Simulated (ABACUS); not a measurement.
A self-consistent single point of AlN (P6_3mc, 4 atoms in the cell; from Materials Project mp-661, changed as shown) with ABACUS.

Level of theory: PBE, PseudoDojo 0.5 standard norm-conserving PBE (tails mended) pseudopotentials (plane waves; ABACUS).

The change in words: lattice vector c scaled by 1.02. Reference geometry (P6_3mc):
```
CELL_PARAMETERS angstrom
      3.17552     0.00000     0.00000
     -1.58776     2.75008     0.00000
      0.00000     0.00000     5.09221
ATOMIC_POSITIONS crystal
  Al 0.66667 0.33333 0.49929
  Al 0.33333 0.66667 0.99929
  N  0.66667 0.33333 0.88071
  N  0.33333 0.66667 0.38071
```

Reference input (self-consistent single point, DFT, PBE, plane waves, PseudoDojo 0.5 standard norm-conserving PBE (tails mended) pseudopotentials): KPT = Gamma 12 12 8 0 0 0; basis_type = pw; dft_functional = PBE; ecutwfc = 84 Ry; smearing_method = gaussian; smearing_sigma = 0.00367493 Ry; potentials = PseudoDojo 0.5 standard norm-conserving PBE (tails mended); symmetry = 1; ks_solver = cg; scf_nmax = 100; scf_thr = 1.0e-09 Ry; mixing_type = broyden. This run's input differs from it in these lines:

```diff
@@ -28,3 +28,3 @@
   -3.0004296619    5.1968980208    0.0000000000
-   0.0000000000    0.0000000000    9.6228898280
+   0.0000000000    0.0000000000    9.8153470954
 
@@ -36,4 +36,4 @@
 2
-   3.0004339222    1.7322976080    4.8046126622 1 1 1
-  -0.0000023705    3.4646004128    9.6160575762 1 1 1
+   3.0004339222    1.7322976080    4.9007046513 1 1 1
+  -0.0000023705    3.4646004128    9.8083781990 1 1 1
 
@@ -42,4 +42,4 @@
 2
-   3.0004339222    1.7322976080    8.4749753004 1 1 1
-  -0.0000023705    3.4646004128    3.6635303864 1 1 1
+   3.0004339222    1.7322976080    8.6444743404 1 1 1
+  -0.0000023705    3.4646004128    3.7368007927 1 1 1
 # file: KPT
```

Output, abridged:

```
 SELF-CONSISTENT
 -------------------------------------------
                                 init_chg = atomic

 PW ALGORITHM --------------- ION=   1  ELEC=   1--------------------------------

 Density error is 1.24126350769
                          Error Threshold = 0.01
 E_KohnSham     -50.5982004468       -688.4238346220
 E_Fermi        0.4849697853         6.5983524376

 PW ALGORITHM --------------- ION=   1  ELEC=   2--------------------------------

 Density error is 0.980083789456
                          Error Threshold = 0.00775789692304
 E_KohnSham     -51.0155829209       -694.1026145153
   [... lines left out ...]

 Density error is 1.15873673897e-09
                          Error Threshold = 8.23755263858e-12
 E_KohnSham     -51.1692249006       -696.1930208923
 E_Fermi        0.5678142709         7.7255094893

 PW ALGORITHM --------------- ION=   1  ELEC=  18--------------------------------

 Density error is 2.8843687807e-10
                          Error Threshold = 7.24210461859e-12
 E_KohnSham     -51.1692249005       -696.1930208903
 E_KS(sigma->0) -51.1692249005       -696.1930208903
 E_entropy(-TS) -0.0000000000        -0.0000000000
 E_Fermi        0.5678152475         7.7255227779
 charge density convergence is achieved
 final etot is -696.19302089 eV
 EFERMI = 7.7255227779 eV

 STATE ENERGY(eV) AND OCCUPATIONS    NSPIN == 1
   [... 15 lines left out ...]

 TOTAL-FORCE (eV/Angstrom)
                       Al1        -0.0000356984         0.0000206105         0.1491080509
                       Al2         0.0000356984        -0.0000206105         0.1491080509
                        N1        -0.0000357622         0.0000206473        -0.1491080509
                        N2         0.0000357622        -0.0000206473        -0.1491080509

 TOTAL-STRESS (KBAR)
       -89.5364244895         0.0012021342         0.0000000000
         0.0012021342       -89.5350632682         0.0000000000
         0.0000000000         0.0000000000      -146.0579479414
 TOTAL-PRESSURE: -108.376479 KBAR

 --------------------------------------------
 !FINAL_ETOT_IS -696.1930208903175981 eV
 --------------------------------------------
```

The run converged in 18 iterations. Against the reference run the free energy goes up by 15.6 meV/atom, the pressure goes from -7.99 to -10.84 GPa, the largest force goes from 0.012 to 0.149 eV/Å and the gap on the mesh goes from 3.672 to 3.540 eV.

The structure comes from a collection of computed structures, made at another level of theory; the collection holds predicted forms beside known ones. Its lattice was then scaled.

Cost on one core: very roughly 7 core-minutes.

“Tails mended”: in these copies of the files the far tail of each local potential was reset to the Coulomb form.
